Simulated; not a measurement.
AlB2 (space group P6/mmm)

```
AlB2
1.0
    3.00770     0.00000     0.00000
   -1.50385     2.60475     0.00000
    0.00000     0.00000     3.28931
Al B
1 2
Cartesian
  0.00000   0.00000   0.00000
  1.50385   0.86825   1.64466
  0.00000   1.73650   1.64466
```

The slice is a (0001) plane (indices of the conventional cell) through the point (0.333, 0.667, 0.500) (fractional), spanned by u = [110] and v = [1 -1 0] in vectors of this cell: u (3.01 Å) and v (5.21 Å, at 90° to u). It covers one period; positions are fractions (u, v).

Method: PBE (plane waves to 420 eV, PAW, scalar-relativistic). k mesh 18×18×14. Inside the PAW spheres the values are not all-electron values, and peaks at nuclei hang on which shells count as valence. AlB2 was relaxed with its symmetry unable to fall. The PAW data are the program's earlier set.

Q: The ELF has a maximum in the middle third of the B–B line. Where, and how high?

A: 0.89, 0.9 Å from B.

Q: What is the valence density on the shortest B–B line in this plane (1.74 Å), at its midpoint?

A: 0.85 e/Å³.

Q: Sketch the valence electron density on this plane as a map.

A: 
```
|**##@@@@@@@@%%%%######%%%%@@@@@@@@##|
|%%@@@@@@@@@@@@@@%%%%%%@@@@@@@@@@@@@@|
|%%@@@@@@@@@@@@@@@@%%@@@@@@@@@@@@@@@@|
|%%%%%%%%@@@@@@@@%%##%%@@@@@@@@%%%%%%|
|****####%%@@@@@@**++**@@@@@@%%####**|
|++++++**##%%@@%%##++##%%@@%%##**++++|
|----==++**##%%%%%%%%%%%%%%##**++==--|
|::::--==++**%%@@@@@@@@@@%%**++==--::|
|  ..::--==**##%%@@@@@@%%##**==--::..|
|    ..::==++##%%@@@@@@%%##++==::..  |
|    ..::==++##%%@@@@@@%%##++==::..  |
|    ..--==**##%%@@@@@@%%##**==--..  |
|....::--++**##@@@@@@@@@@##**++--::..|
|------==**##%%@@@@@@@@@@%%##**==----|
|====++**##%%%%%%##**##%%%%%%##**++==|
|******##%%%%@@%%**==**%%@@%%%%##****|
|####%%%%@@@@@@@@##**##@@@@@@@@%%%%##|
|%%%%@@@@@@@@@@@@@@%%@@@@@@@@@@@@@@%%|
|%%@@@@@@@@@@@@@@@@%%@@@@@@@@@@@@@@@@|
|##%%@@@@@@@@%%%%%%%%%%%%%%@@@@@@@@%%|
|++**@@@@@@%%####******####%%@@@@@@**|
|++##%%@@%%##**++++++++++**##%%@@%%##|
|%%%%%%%%##**++==------==++**##%%%%%%|
|@@@@@@%%**++==--::::::--==++**%%@@@@|
|@@@@%%##**==--::..  ..::--==**##%%@@|
|@@@@%%##++==::..      ..::==++##%%@@|
|@@@@%%##++==::..      ..::==++##%%@@|
|@@@@%%##**==--..      ..--==**##%%@@|
|@@@@@@##**++--::......::--++**##@@@@|
|@@@@@@%%##**==----------==**##%%@@@@|
|**##%%%%%%##**++======++**##%%%%%%##|
|==**%%@@%%%%##**********##%%%%@@%%**|
```
Scale: ten equal steps from -0.86 (start of ' ') to -0.05 (end of '@'), in the order ' .:-=+*#%@'. Values: log₁₀ of the valence density in e/Å³. The map has 18 points along u (two characters each, u = 0 at the left) and 32 along v (v = 0 in the bottom row). The scale is logarithmic, as a density can span decades between atoms and voids.
